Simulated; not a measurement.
Sr3SbN:
```
CELL_PARAMETERS angstrom
      5.17886     0.00000     0.00000
      0.00000     5.17886     0.00000
      0.00000     0.00000     5.17886
ATOMIC_POSITIONS crystal
  Sr 0.00000 0.50000 0.50000
  Sr 0.50000 0.00000 0.50000
  Sr 0.50000 0.50000 0.00000
  Sb 0.00000 0.00000 0.00000
  N  0.50000 0.50000 0.50000
```

This is the HSE06-relaxed structure.

All from DFT-HSE06 with PAW potentials, unless another level is named. Predict the Bader charges.

Sr +1.38, Sb -2.07, N -2.06 e.

Space group Pm-3m (anti-perovskite). The first step of the workflow began from a Materials Project structure, measured or hypothetical; the Crystallography Open Database copy checked does not list it. Its standing as an ambient phase is unchecked. The cell was relaxed with HSE06 under the symmetry of its start; whether a distortion lowers the energy is not shown. Scalar-relativistic: spin–orbit coupling is off unless named, which matters more the heavier the elements.

Potentials: the later of the program's two PAW sets.
